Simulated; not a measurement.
What DFT gives for CaS

```yaml
crystal:
  lattice:
    - [0.00000, 2.73440, 2.73440]
    - [2.73440, 0.00000, 2.73440]
    - [2.73440, 2.73440, 0.00000]
  atoms:
    - { symbol: Ca, position: [0.50000, 0.50000, 0.50000] }
    - { symbol: S, position: [0.00000, 0.00000, 0.00000] }
```

Method: PBE, no spin polarisation; PAW, plane waves to 420 eV, 8×8×8 Γ-centred mesh, fermi-dirac occupations (width 0.1 eV), atoms fixed.

**Formation energy.** -2.09 eV an atom against the elements' usual phases (free molecules for gases, crystals otherwise, with no correction for O₂ or N₂), so it is bound against them; other compounds may still compete. Relaxing would lower it.
**Stress.** The pressure is 9.7 GPa (compression positive), so with the atoms held at these fractions the cell would first expand.
**Contacts.** Ca–S at 2.73 Å: least valence density 0.22 e/Å³ and ELF 0.11 there, a closed-shell (ionic or weak) contact. These are pseudo-fields; inside the PAW spheres they differ from the all-electron ones.
**Electronic structure.** The gap is 2.04 eV, indirect (the least direct gap found is 2.92 eV).
**Charges.** Bader charges in e: Ca +1.43, S -1.43. In the mean Ca gives up most and S takes most.

Origin: a known structure type with other elements, at an estimated volume, so it need not be a known compound.

Time and hardware: the run behind this (2 atoms in its input) took 7.5 s of wall time on one thread (processor not recorded). The program was a development build.
